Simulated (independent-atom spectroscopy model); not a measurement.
# X-ray reflectivity of CdTe / C / ZnSe / SrTiO₃

Simulated: specular X-ray reflectivity by Parratt recursion with Névot-Croce roughness and Henke factors; no beam divergence or background; θ is the grazing angle of incidence, not 2θ. Photon energy 6930.3 eV; layers from the top.

```csv
layer,density (g/cm³),thickness (nm),roughness of its top (nm)
CdTe,5.63,7.59,0.66
C,2.15,47.6,0.42
ZnSe,4.59,3.41,0.32
SrTiO₃,5.12,substrate,0.84
```

```csv
θ (°),log₁₀ R
0.07,-0.03
0.09,-0.03
0.11,-0.04
0.13,-0.05
0.15,-0.06
0.17,-0.07
0.19,-0.09
0.21,-0.10
0.23,-0.12
0.25,-0.17
0.27,-0.14
0.29,-0.32
0.31,-0.13
0.33,-0.27
0.35,-1.68
0.37,-0.29
0.39,-0.57
0.41,-1.16
0.43,-0.76
0.45,-0.72
0.47,-1.01
0.49,-1.36
0.51,-1.17
0.53,-1.13
0.55,-1.37
0.57,-1.77
0.59,-1.72
0.61,-1.63
0.63,-1.80
0.65,-2.27
0.67,-2.52
0.69,-2.31
0.71,-2.39
0.73,-2.90
0.75,-3.73
0.77,-3.01
0.79,-2.91
0.81,-3.36
0.83,-3.62
0.85,-2.94
0.87,-2.74
0.89,-2.88
0.91,-3.16
0.93,-2.95
0.95,-2.67
0.97,-2.64
0.99,-2.86
1.01,-3.07
1.03,-2.85
1.05,-2.68
1.07,-2.75
1.09,-3.06
1.11,-3.23
1.13,-2.98
1.15,-2.87
1.17,-3.05
1.19,-3.51
1.21,-3.59
1.23,-3.26
1.25,-3.23
```

The reflectivity stays below one half from 0.39° on. Away from its ends the grid shows 13 minima deeper than 0.02 in log₁₀ R, and log₁₀ R is -3.2 at 1.25°.
